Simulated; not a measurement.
Data:

Ga(MoS2)4 (space group F-43m)

```cif
data_GaMo4S8
_chemical_formula_sum 'Ga1 Mo4 S8'
_space_group_name_H-M_alt 'P 1'
_space_group_IT_number 1
_cell_length_a 6.83447
_cell_length_b 6.83447
_cell_length_c 6.83447
_cell_angle_alpha 60.000
_cell_angle_beta 60.000
_cell_angle_gamma 60.000
loop_
_space_group_symop_operation_xyz
  'x, y, z'
loop_
_atom_site_label
_atom_site_type_symbol
_atom_site_fract_x
_atom_site_fract_y
_atom_site_fract_z
_atom_site_occupancy
Ga1 Ga 0.75000 0.75000 0.75000 1
Mo1 Mo 0.55808 0.14731 0.14731 1
Mo2 Mo 0.14731 0.14731 0.14731 1
Mo3 Mo 0.14731 0.14731 0.55808 1
Mo4 Mo 0.14731 0.55808 0.14731 1
S1 S 0.38473 0.84580 0.38473 1
S2 S 0.88632 0.88632 0.88632 1
S3 S 0.88632 0.88632 0.34104 1
S4 S 0.34104 0.88632 0.88632 1
S5 S 0.88632 0.34104 0.88632 1
S6 S 0.38473 0.38473 0.84580 1
S7 S 0.84580 0.38473 0.38473 1
S8 S 0.38473 0.38473 0.38473 1
```

E(V) scan at fixed shape, V₀ the volume above. The atoms relax within the cell's symmetry.

These are PBEsol (plane waves to 420 eV, PAW, scalar-relativistic) values and carry that method's errors. k mesh 7×7×7 (Γ-centred), Fermi-Dirac smearing 0.05 eV. Energies are smeared free energies. Stress and pressure are positive under compression. Ga(MoS2)4 is run without spin polarisation. Ga(MoS2)4 was relaxed with its symmetry unable to fall. The relaxation of Ga(MoS2)4 began in R3m and ended in this group. ΔE is measured from the relaxed starting cell.

The scan covers V/V₀ from 0.840 to 1.160 in 13 points.

Q: What is ΔE at V/V₀ = 0.840?

A: 203 meV/atom.

Q: What pressure does the cell carry at V/V₀ = 0.840?

A: 27.8 GPa.

Q: What is ΔE at V/V₀ = 1.160?

A: 105 meV/atom.

(A scan under strain: stresses follow from slopes of the energy per volume, elastic moduli from its curvatures.)
